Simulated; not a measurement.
## Strain and the gap of OsSb2 (Pnnm)

OsSb2 (Pnnm) from a database structure, relaxed with r2SCAN. The symmetry is Pnnm (No. 58, orthorhombic); conventional cell a = 5.967 Å, b = 6.723 Å, c = 3.242 Å, 21.68 Å³ an atom. Sb is surrounded by 3 Os at 2.65–2.67 Å and 3 Sb at 2.88–3.24 Å; Os is surrounded by 6 Sb at 2.65–2.67 Å.

The axes x, y and z are those of this cell:
```yaml
crystal:
  lattice:
    - [5.96715, 0.00000, 0.00000]
    - [0.00000, 6.72284, 0.00000]
    - [0.00000, 0.00000, 3.24233]
  atoms:
    - { symbol: Sb, position: [0.31809, 0.85888, 0.50000] }
    - { symbol: Sb, position: [0.68191, 0.14112, 0.50000] }
    - { symbol: Sb, position: [0.18191, 0.35888, 0.00000] }
    - { symbol: Sb, position: [0.81809, 0.64112, 0.00000] }
    - { symbol: Os, position: [0.50000, 0.50000, 0.50000] }
    - { symbol: Os, position: [0.00000, 0.00000, 0.00000] }
```

Unstrained: The PBE gap is indirect, 0.332 eV (R to Γ–Z (0.51 of the way from Γ)), below the direct gap of 0.771 eV at Γ–T (0.50 of the way from Γ). The r2SCAN gap is indirect, 0.504 eV (R to Γ–Z (0.50 of the way from Γ)), below the direct gap of 0.955 eV at Γ–T (0.50 of the way from Γ). HSE06 gives an indirect gap of 0.808 eV, from R to Γ–Z (0.50 of the way from Γ); the least direct gap is 1.357 eV at Γ–T (0.50 of the way from Γ). Meshes: PBE 4×4×8, r2SCAN 4×4×8, HSE06 4×2×4. Strains are changes of length per length. After each strain the atoms were relaxed again with r2SCAN in this cell and within any symmetry left, so distortions that break it or need a larger cell weren't tested; points keep the names that they have in the unstrained zone. Calculated for a static, non-magnetic cell.

Changes of the least gap in eV (an overlap counts as a negative gap):

| strain | volume change (%) | space group | PBE | r2SCAN | HSE06 | energy rise, r2SCAN (meV/atom) |
| --- | --- | --- | --- | --- | --- | --- |
| isotropic +3.95 % on every length | +12.3 | Pnnm | -0.156 | – | – | – |
| uniaxial +2.69 % along z | +2.7 | Pnnm | -0.038 | – | – | – |
| epitaxial -5.21 % in the xy plane, free normal strain +4.65 % | -6.0 | Pnnm | -0.262 | – | – | – |

Isotropic +3.95 % on every length. PBE: the gap goes from 0.332 to 0.176 eV (-0.156 eV); the edges go from R → Γ–Z (0.51) to R → (-1/2, -1/2, 0.299). Stress change with PBE, compression positive: xx -13.45, yy -13.49, zz -10.13 GPa.

Uniaxial +2.69 % along z, other directions held. PBE: the gap goes from 0.332 to 0.294 eV (-0.038 eV). Stress change with PBE, compression positive: xx -2.33, yy -1.09, zz -5.08 GPa.

Epitaxial -5.21 % in the xy plane, free normal strain +4.65 %. PBE: the gap goes from 0.332 to 0.070 eV (-0.262 eV); the edges go from R → Γ–Z (0.51) to R → (-1/2, -1/2, 0.349); so small a gap is at the limit of these settings. Stress change with PBE, compression positive: xx +18.36, yy +25.55, zz +0.54 GPa.

Spin-orbit coupling is left out, which matters wherever the heavy atoms make up the band edges.

The meshes of the hybrids are coarse, so their gaps aren't converged to the digits shown.

Wall-clock times with 6 atoms in the input: PBE single point (4 runs), 5 to 7.1 s each; r2SCAN single point, 13 s; HSE06 single point, 1.7 min. They ran on 4 threads of Arm Neoverse V2. Launch command: `dft run input.yaml --threads 4 --pin off --max-ram 4608MiB --backend cpu --events-out ev --progress --plain --runs-dir out`. Each time covers all that its run computed. The hosts were shared with other jobs. The program was a development build.
